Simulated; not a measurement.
ScSi2 in space group P6/mmm (No. 191; Sc on 1a, Si on 2d) at seven volumes, r²SCAN in a plane-wave PAW code, shape and atoms relaxed at each. One row is withheld.

| V (Å³/atom) | P (GPa) |
|---|---|
| 15.304 | 11.11 |
| 15.808 | 6.87 |
| 16.313 | 3.20 |
| 16.818 | 0.00 |
| 17.322 | -2.69 |
| 17.827 | -4.95 |
| 18.331 | ? |

**Question.** Fit the shown pressures and predict the withheld one.

**Answer.** Third-order Birch–Murnaghan: P = (3/2)B₀(x^(7/2) − x^(5/2))[1 + (3/4)(B′ − 4)(x − 1)] with x = (V₀/V)^(2/3). Least squares on the six rows gives V₀ = 16.823 Å³/atom, B₀ = 96.74 GPa, B′ = 4.11. At V = 18.331, x = 0.9444 and P = -6.96 GPa. The run itself gave -6.83 GPa.

The workflow started from an entry of the Crystallography Open Database (COD). The relaxed cell (a = 3.996 Å, c = 3.649 Å) is far from the measured one filed there (a = 3.662 Å, c = 3.879 Å), so this fully occupied ScSi2 with flat Si layers is best read as a hypothetical crystal, and the fit as no prediction for the measured material. Symmetry was held in the r²SCAN relaxation; its stability against distortions is not shown here. No spin polarisation was allowed.

Potentials: the later of the program's two PAW sets.
